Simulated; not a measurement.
Here is the system:

NbN:
```
NbN
1.0
    0.00000     2.20574     2.20574
    2.20574     0.00000     2.20574
    2.20574     2.20574     0.00000
N Nb
1 1
Cartesian
  0.00000   0.00000   0.00000
  2.20574   2.20574   2.20574
```

This is the r²SCAN-relaxed structure.

Task: All from DFT-r²SCAN with PAW potentials, unless another level is named. Estimate the Young's modulus.

Result: 354 GPa.

Task: Predict the elastic constants (relaxed ions, GPa).

Result: C11 = 681, C12 = 143, C44 = 80.9.

Task: Predict the highest zone-centre frequency.

Result: 386 cm^-1.

Space group Fm-3m (rock salt). The r²SCAN relaxation kept the symmetry of its start; of distortions, only those at the zone centre were tested. No spin polarisation was allowed. As this level gives no gap, shear constants depend on the k-mesh and smearing (Fermi–Dirac, 0.1 eV here). As this level gives no gap, phonon frequencies hold no LO–TO term and depend on the k-mesh and smearing (Fermi–Dirac, 0.1 eV here).

Potentials: the later of the program's two PAW sets.
